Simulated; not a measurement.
Input:

Input:
```yaml
crystal:
  lattice:
    - [1.90601023, 1.1004355194, 3.5957325611]
    - [-1.90601023, 1.1004355194, 3.5957325611]
    - [0.0, -2.2008710388, 3.5957325611]
  atoms:
    - { symbol: As, position: [0.2263811094, 0.2263811094, 0.2263811094] }
    - { symbol: As, position: [0.7736188906, 0.7736188906, 0.7736188906] }
kpoints:
  mp_grid: { grid: [13, 13, 13] }
  band_path:
    path:
      - [[0.0, 0.0, 0.0], [0.5, 0.5, 0.5], [0.770893293, 0.229106707, 0.5]]  # Γ-T-H_2
      - [[0.5, -0.229106707, 0.229106707], [0.5, 0.0, 0.0], [0.0, 0.0, 0.0], [0.3645533535, -0.3645533535, 0.0]]  # H_0-L-Γ-S_0
      - [[0.6354466465, 0.0, 0.3645533535], [0.5, 0.0, 0.5], [0.0, 0.0, 0.0]]  # S_2-F-Γ
    npoints: 16
basis: { xc_grid: 2 }
hamiltonian:
  xc: pbe
  pseudopotentials: { kind: paw }
scf:
  n_extra_bands: 8
  convergence: { dr2_threshold: 0.0000000001 }
  occupations: { method: gaussian, width: 0.05 }
checkpoint: { write: metal.run }
output:
  forces: true
  stress: true
  eigenvalues: true
  cutoff_correction: 700 eV
  dos:
    e_range: [-15.0, 12.0]
    de: 0.05
    nscf_kmesh: { grid: [20, 20, 20] }
    projected: { site_lists: { cell: [As] } }
```

Output (shortened):

```
Pseudopotential: As, paw, valence charge 15
Functional definition: PBE
Crystal: 2 atoms, lattice volume = 45.251 Å³
Basis set: ecut = 420 eV, 901 PW (Γ), exchange–correlation on 60×60×60 points (8 copies of the dense FFT grid, shifted against one another)
Bands: 23, of which v1, the nominal top of the filled ones, is band 15 counted from 1 (14 counted from 0)
Symmetry: 12 space group operations
Space group: R-3m (ITA 166), of the structure as read, at distance tolerance 3.6e-5 Å
k-points: 231 of 2197
SCF iter   1: F=—  HF=-9712.273589 eV  |F-HF|=—  |Δ(HF+E_count)|=         —  Δρ=1.51e-3  dr2=9.44e-4  ethr=1.77e-3  ⟨swp⟩=5.7  Hψ=24610  notcnv=0  defer=20
preconditioner: auto → none
SCF iter   2: F=—  HF=-9712.273624 eV  |F-HF|=—  |Δ(HF+E_count)|=   3.48e-5  Δρ=6.29e-4  dr2=5.81e-5  ethr=3.15e-6  ⟨swp⟩=2.0  Hψ=10579  notcnv=0  defer=247
SCF iter   3: F=—  HF=-9712.273727 eV  |F-HF|=—  |Δ(HF+E_count)|=   1.02e-4  Δρ=3.12e-4  dr2=1.35e-5  ethr=1.94e-7  ⟨swp⟩=2.0  Hψ=8059  notcnv=0  defer=247
SCF iter   4: F=—  HF=-9712.273771 eV  |F-HF|=—  |Δ(HF+E_count)|=   4.40e-5  Δρ=1.35e-4  dr2=3.20e-6  ethr=4.51e-8  ⟨swp⟩=2.0  Hψ=5752  notcnv=0  defer=247
SCF iter   5: F=—  HF=-9712.273779 eV  |F-HF|=—  |Δ(HF+E_count)|=   8.29e-6  Δρ=3.03e-5  dr2=1.65e-7  ethr=1.07e-8  ⟨swp⟩=2.0  Hψ=8040  notcnv=0  defer=247
SCF iter   6: F=—  HF=-9712.273779 eV  |F-HF|=—  |Δ(HF+E_count)|=   5.90e-7  Δρ=4.48e-6  dr2=3.69e-9  ethr=5.51e-10  ⟨swp⟩=2.0  Hψ=5755  notcnv=0  defer=247
SCF iter   7: F=-9712.273780 eV  HF=-9712.273780 eV  |F-HF|=4.00e-11  |Δ(HF+E_count)|=   1.73e-8  Δρ=3.34e-7  dr2=2.07e-11  ethr=1.00e-12  ⟨swp⟩=6.6  Hψ=24998  notcnv=0
the last iteration of the SCF fills more bands at one k-point than at another …
SCF 1 converged in 7 iterations: F = -9712.273780 eV  dr2 = 2.07e-11
NSCF: frozen V_eff on 115 k-points
NSCF: frozen V_eff on 781 k-points
SCF converged after 7 iterations
Free energy (F): -9712.273780 eV
Harris-Foulkes:  -9712.273780 eV  (|F-HF|=4.00e-11)
Internal energy: -9712.273754 eV  (E = F + TS)
E sigma→0 (E₀):  -9712.273767 eV
Entropy (-TS):   -0.000026 eV (-0.013 meV/atom)
Estimated correction to a cutoff of 700 eV: -0.001629 eV
Fermi energy:    10.036359 eV
--- Per-component energies (eV) ---
  E_band       = -487.312901
  E_kinetic    = 203.974681
  E_local      = -3430.276253  (includes V_loc(G=0)·N_el)
  E_nonlocal   = -1341.531505
  E_hartree    = 1886.100893
  E_xc         = -158.036135
  E_vxc        = -157.839424  (∫ρ·V_xc dr)
  E_paw        = -3669.043369  (= ΣΔE_a)
  E_vpaw       = 466.157553  (= ΣTr[D̂ρ^β])
  E_aug_tail   = 0.000016  (compensation charges beyond the density's cutoff)
  E_ewald      = -3203.462083
  E_smearing   = -0.000026  (= −TS)
  E_closure    = 0.000000  (closes the sum)
  Σ components = -9712.273780   (vs F -9712.273780, Δ=0.00e0)
  [band-id]    e_kinetic+e_local+e_nonlocal+2·e_hartree+e_vxc+e_vpaw+e_augmentation_tail = -487.313145   (vs E_band -487.312901, Δ=-2.43e-4)
--- Forces (eV/Å), atoms counted from 1 ---
  atom   1  As     0.00000000     0.00000000     0.00071503
  atom   2  As     0.00000000     0.00000000    -0.00071503
  max |Σ_I F_I| component: 4.63e-18 eV/Å
--- Stress (GPa, compression-positive) ---
        0.000389       0.000000       0.000000
        0.000000       0.000389       0.000000
        0.000000       0.000000       0.001965
  P = ⅓ Tr σ = 0.0009 GPa (0.009 kbar)
--- Band table (eV; the first three rows and the last of 231) ---
  k-point 0: bands = ["-26.2637", "-26.2637", "-26.2258", "-26.2258", "-26.1940", "-26.1657", "-26.1657", "-26.1517", "-26.1249", "-26.1249", "-4.6620", "3.8775", "7.5538", "8.0850", "8.0850", "11.6097", "12.7896", "12.7896", "16.9397", "16.9397", "17.2889", …
  k-point 1: bands = ["-26.2632", "-26.2622", "-26.2252", "-26.2247", "-26.1937", "-26.1664", "-26.1657", "-26.1527", "-26.1261", "-26.1256", "-4.5861", "3.6433", "7.5969", "7.9975", "8.0251", "11.7755", "12.6141", "12.7379", "16.3705", "16.8441", "16.8658", …
  k-point 2: bands = ["-26.2619", "-26.2579", "-26.2237", "-26.2214", "-26.1929", "-26.1685", "-26.1659", "-26.1557", "-26.1296", "-26.1275", "-4.3598", "3.0077", "7.4975", "7.8710", "8.0747", "11.7653", "12.3739", "12.5445", "15.7906", "16.4969", "16.9659", …
  k-point 230: bands = ["-26.2544", "-26.2534", "-26.2218", "-26.2212", "-26.1906", "-26.1678", "-26.1672", "-26.1550", "-26.1367", "-26.1360", "-3.4339", "0.2265", "7.3379", "8.1404", "9.8845", "10.5884", "11.0858", "12.4163", "17.7321", "19.9507", …
```

Cost: around 60 core-seconds (rough) on shared cores.

The PBE relaxation kept the symmetry of its start. Scalar-relativistic: spin–orbit coupling is off unless named, which matters more the heavier the elements.

Potentials: the later of the program's two PAW sets.

The program is a plane-wave DFT code.
